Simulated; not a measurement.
### Question
Each is relaxed and computed with an electronic-structure code at the PBE level (PAW). Which is the only metal?
A) GeSe, Pnma (Ge on 4c, Se on 4c)
B) GePt, Pnma (Ge on 4c, Pt on 4c)
C) PtSe2, CdI2 type, with layers too far apart (c = 6.48 Å) after relaxing without a dispersion correction
D) GeS, Pnma (Ge on 4c, S on 4c)

### Answer
B, GePt, Pnma (Ge on 4c, Pt on 4c). GePt: metal; GeS: gap 1.24 eV (direct); GeSe: gap 0.86 eV (indirect); PtSe2: gap 0.81 eV (indirect). Relaxed far from the usual cell of the phase: PtSe2, CdI2 type. Its gap comes from the overlarge layer spacing: real bulk PtSe2 is a semimetal. Weakly bound layers, chains or molecules computed without a dispersion correction, so cells and soft constants are ill determined: GeS, Pnma (Ge on 4c, S on 4c); GeSe, Pnma (Ge on 4c, Se on 4c); PtSe2, CdI2 type. All cells were relaxed under the symmetry of their starts (and spin orders); stability against distortions was not tested throughout. Rows with no word on spin ran without spin polarisation. Scalar-relativistic: spin–orbit coupling is off unless named, which matters more the heavier the elements.

Potentials: the earlier of the program's two PAW sets.
